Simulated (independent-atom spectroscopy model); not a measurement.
# X-ray reflectivity of Ta / WSe₂ / TiN / SiC

Calculated: specular X-ray reflectivity by Parratt recursion with Névot-Croce roughness and Henke factors; no beam divergence or background; θ is the grazing angle of incidence, not 2θ. Photon energy 10000 eV; layers from the top.

```
layer  density (g/cm³)  thickness (nm)  roughness of its top (nm)
   Ta            16.12            10.4                       0.96
 WSe₂             8.91            5.82                       0.86
  TiN             4.63            6.38                       0.13
  SiC             3.21       substrate                       0.27
```

```tsv
θ (°)	log₁₀ R
0.08	-0.03
0.11	-0.05
0.14	-0.06
0.17	-0.08
0.2	-0.09
0.23	-0.11
0.26	-0.14
0.29	-0.18
0.32	-0.23
0.35	-0.32
0.38	-0.45
0.41	-0.64
0.44	-0.91
0.47	-1.22
0.5	-1.56
0.53	-1.98
0.56	-2.22
0.59	-1.98
0.62	-1.85
0.65	-1.91
0.68	-2.15
0.71	-2.59
0.74	-3.19
0.77	-3.36
0.8	-3.21
0.83	-3.19
0.86	-3.21
0.89	-3.26
0.92	-3.40
0.95	-3.65
0.98	-3.87
1.01	-3.79
1.04	-3.70
1.07	-3.78
1.1	-4.13
1.13	-4.80
1.16	-4.49
1.19	-4.07
1.22	-3.95
1.25	-4.03
```

The reflectivity stays below one half from 0.35° on. Away from its ends the grid shows 4 minima deeper than 0.02 in log₁₀ R, and log₁₀ R is -4.0 at 1.25°.
